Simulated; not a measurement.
A decomposition energy, worked out: CdBr3

These are results of DFT PBE, scalar-relativistic, plane waves, PAW, not measurements. Settings: cutoff 420 eV, Γ-centred meshes spaced at most about 0.3 Å⁻¹, and about 0.25 Å⁻¹ or finer for metals (2π included), Gaussian smearing. No spin polarisation.

Formation energies are uncorrected and refer to the elements' standard structures at the same level. The references include crystalline Br.

All energies are static (0 K, no zero-point motion). Weakly bound directions are ill-defined at this level, which has no dispersion term (CdBr3 P-6m2, CdBr2 R-3m). In CdBr3 P-6m2 an odd number of electrons in the primitive cell allows no gap without spin; a larger cell or a magnetic state could open one. The reference form of Br is held partly by dispersion forces, which this level lacks.

A trial structure of CdBr3 (reached from: random cell; relaxed: space group P-6m2 (No. 187), a = 3.778 Å, c = 11.620 Å) has a formation energy of -0.322 eV/atom. At its composition the lowest mixture among the elements and 1 reference phase computed alike (others may be missing) consists of these:

| phase | source | ΔE_f (eV/atom) |
| --- | --- | --- |
| Br2 (solid) | element | 0.000 |
| CdBr2 (R-3m) | Materials Project | -0.887 |

Question: Write the balanced decomposition and find its energy per atom, per formula unit and per mole of formula units.

Answer: Balancing Cd and Br gives 2 CdBr3 → Br2 + 2 CdBr2. The left side holds 8 atoms, and the products take 2/8 (Br2) and 6/8 (CdBr2) of them. The mixture therefore lies at 2/8 × (0.000) + 6/8 × (-0.887) = -0.665 eV/atom. The reaction energy is -0.665 − (-0.322) = -0.343 eV/atom. Times 4 atoms that is -1.372 eV per CdBr3, and times 96.485 it is -132 kJ per mole of CdBr3. Decomposition is downhill, so the trial structure is unstable against this mixture.
